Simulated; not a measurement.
Values for one crystal, relaxed and computed with DFT-PBE with PAW potentials; other levels are named.

```yaml
volume_per_atom: 15.50 Å³
electronic_character: metallic (no gap)
Density of states at the Fermi level: 0.37 states/eV per atom (mean over ±0.08 eV)
Formation energy from the elements (no fitted shifts): 0.080 eV/atom
```

Problem. Which of these materials gives this?
A. GaCo, CsCl type
B. AgW, rock salt
C. Ga2W, Fddd (Ga on 16f, W on 8b)
D. CoW, Cmcm (W on 4c, Co on 4c)

Solution. C, Ga2W, Fddd (Ga on 16f, W on 8b)

The start of the workflow was typed in or built on a structure type; neither database checked (COD, Materials Project) lists it. Whether it is the stable phase at ambient conditions was not checked. Symmetry was held in the PBE relaxation; whether a distortion lowers the energy is not shown. No spin polarisation was allowed. The references are the lowest solids computed at this level, not always the standard phases. Spin–orbit coupling is left out wherever it is not named.

Potentials: the earlier of the program's two PAW sets.
